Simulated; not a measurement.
Migration: a Mg vacancy in rocksalt MgO, 63 atoms, charge −2

Theory: DFT, PBEsol, PAW, plane waves.

Command:

```sh
dft run in.yaml --threads 4 --pin off --max-ram 61750MiB --runs-dir r --events-out ev --progress --plain --backend cuda --devices 0, --max-vram 37GiB
```

The input less its lattice and atoms:

```yaml
crystal:
  symmetry: { detect: false }
kpoints:
  mp_grid: { grid: [1, 1, 1], shift: [0.25, 0.25, 0.25] }
hamiltonian:
  xc: pbesol
total_charge: -2
scf:
  occupations: { method: fermi_dirac, width: 0.01 }
neb:
  images: 5
  f_tol: 0.06
  max_iterations: 90
  relax_end_points: true
```

First end, relaxed:

```
O Mg
1.0
     8.42881    0.00000    0.00000
     0.00000    8.42881    0.00000
     0.00000    0.00000    8.42881
O Mg
32 31
Direct
  0.24904 0.99970 0.99972
  0.24745 0.99966 0.49972
  0.24747 0.49971 0.99968
  0.23522 0.49964 0.49964
  0.75137 0.99967 0.99970
  0.75294 0.99971 0.49970
  0.75296 0.49965 0.99975
  0.76520 0.49977 0.49978
  0.00022 0.24852 0.99972
  0.00017 0.24694 0.49973
  0.00019 0.75086 0.99971
  0.00023 0.75243 0.49969
  0.50022 0.24694 0.99969
  0.50014 0.23468 0.49967
  0.50020 0.75244 0.99973
  0.50027 0.76467 0.49975
  0.00022 0.99969 0.24855
  0.00018 0.99968 0.75089
  0.00018 0.49968 0.24696
  0.00025 0.49968 0.75246
  0.50023 0.99966 0.24696
  0.50018 0.99971 0.75245
  0.50013 0.49965 0.23472
  0.50027 0.49973 0.76471
  0.24997 0.24944 0.24947
  0.24997 0.24944 0.75001
  0.24996 0.74998 0.24947
  0.24991 0.74993 0.74996
  0.75049 0.24945 0.24946
  0.75045 0.24939 0.74995
  0.75046 0.74991 0.24941
  0.75044 0.74992 0.74996
  0.00021 0.99969 0.99971
  0.00019 0.99968 0.49971
  0.00022 0.49969 0.99972
  0.00020 0.49968 0.49972
  0.50021 0.99968 0.99970
  0.50019 0.99968 0.49970
  0.50022 0.49969 0.99971
  0.25194 0.25141 0.99975
  0.25702 0.25650 0.49976
  0.25190 0.74800 0.99971
  0.25693 0.74294 0.49971
  0.74852 0.25137 0.99971
  0.74345 0.25643 0.49971
  0.74849 0.74796 0.99967
  0.74336 0.74285 0.49966
  0.25193 0.99971 0.25143
  0.25188 0.99970 0.74802
  0.25704 0.49972 0.25654
  0.25696 0.49969 0.74297
  0.74850 0.99967 0.25139
  0.74847 0.99965 0.74798
  0.74348 0.49967 0.25644
  0.74339 0.49964 0.74289
  0.00024 0.25140 0.25144
  0.00020 0.25139 0.74803
  0.00021 0.74799 0.25140
  0.00017 0.74796 0.74799
  0.50025 0.25650 0.25652
  0.50021 0.25642 0.74297
  0.50020 0.74293 0.25646
  0.50017 0.74287 0.74289
```

The last end differs by the jump below and was relaxed too.

Atom 63 (Mg) jumps. The converged band:

| image | path length (Å) | energy (eV) | x of the mover (Å) | y (Å) | z (Å) |
| --- | --- | --- | --- | --- | --- |
| 0 | 0.00 | 0.000 | 4.216 | 6.262 | 6.262 |
| 1 | 0.53 | 0.513 | 4.258 | 5.962 | 5.962 |
| 2 | 1.06 | 1.553 | 4.337 | 5.623 | 5.623 |
| 3 | 1.59 | 2.096 | 4.414 | 5.267 | 5.267 |
| 4 | 2.12 | 1.553 | 4.339 | 4.910 | 4.909 |
| 5 | 2.65 | 0.513 | 4.260 | 4.570 | 4.570 |
| 6 | 3.17 | 0.000 | 4.216 | 4.270 | 4.270 |

Highest image (3):

```xyz
63
Lattice="8.4288 0.0000 0.0000 0.0000 8.4288 0.0000 0.0000 0.0000 8.4288" Properties=species:S:1:pos:R:3 pbc="T T T"
O     2.0920    8.4123    8.4128
O     2.0747    0.0190    4.2024
O     2.0748    4.2019    0.0185
O     2.0579    4.2575    4.2577
O     6.3311    8.4092    8.4097
O     6.3551    0.0208    4.1981
O     6.3553    4.1976    0.0214
O     6.3130    4.2906    4.2906
O     8.4262    2.0904    0.0126
O     8.4158    2.1296    4.2188
O     8.4158    6.3130    8.4027
O     0.0051    6.3496    4.1829
O     4.2142    2.0634    0.0391
O     4.2144    2.0144    4.2115
O     4.2153    6.3202    0.0891
O     4.2031    6.5339    3.9984
O     8.4262    0.0123    2.0909
O     8.4165    8.4020    6.3130
O     8.4160    4.2185    2.1295
O     0.0047    4.1825    6.3494
O     4.2142    0.0387    2.0638
O     4.2150    0.0887    6.3205
O     4.2143    4.2110    2.0138
O     4.2054    3.9980    6.5334
O     2.0922    2.1190    2.1189
O     2.0750    2.0845    6.3299
O     2.0745    6.3297    2.0839
O     2.0581    6.2736    6.2741
O     6.3310    2.1226    2.1227
O     6.3559    2.0816    6.3334
O     6.3551    6.3334    2.0824
O     6.3125    6.2416    6.2414
Mg    8.4278    8.4098    8.4099
Mg    0.0089    0.0390    4.2099
Mg    0.0087    4.2094    0.0392
Mg    8.4254    4.2282    4.2283
Mg    4.2097    8.3792    8.3793
Mg    4.2082    0.0297    4.2299
Mg    4.2084    4.2299    0.0292
Mg    2.1293    2.0980    0.0053
Mg    2.1742    2.1734    4.2313
Mg    2.1740    6.3003    8.3593
Mg    2.0943    6.3439    4.1884
Mg    6.2960    2.0896    0.0129
Mg    6.2498    2.1655    4.2324
Mg    6.2496    6.2990    8.3654
Mg    6.4011    6.3966    4.1355
Mg    2.1292    0.0051    2.0980
Mg    2.1736    8.3585    6.3011
Mg    2.1750    4.2314    2.1738
Mg    2.0940    4.1886    6.3437
Mg    6.2964    0.0131    2.0898
Mg    6.2493    8.3658    6.2997
Mg    6.2491    4.2322    2.1669
Mg    6.3998    4.1343    6.3968
Mg    8.4278    2.1222    2.1222
Mg    0.0088    2.0643    6.3225
Mg    0.0085    6.3220    2.0649
Mg    8.4252    6.3032    6.3038
Mg    4.2101    2.1520    2.1523
Mg    4.2075    2.0734    6.3022
Mg    4.2092    6.3025    2.0738
Mg    4.4139    5.2668    5.2666
```

Q: What are the barriers forward and back?

A: 2.096 eV forward and 2.096 eV back, at the single k point (¼, ¼, ¼) without its symmetry partners and without charge corrections. The one k point singles out an axis, so the ends can be distorted along it and jumps that symmetry makes equal can differ. 

Time: 2.7 min of wall time on one NVIDIA H100 with 4 processor threads, on a host shared with other runs; peak host memory 1.6 GiB.
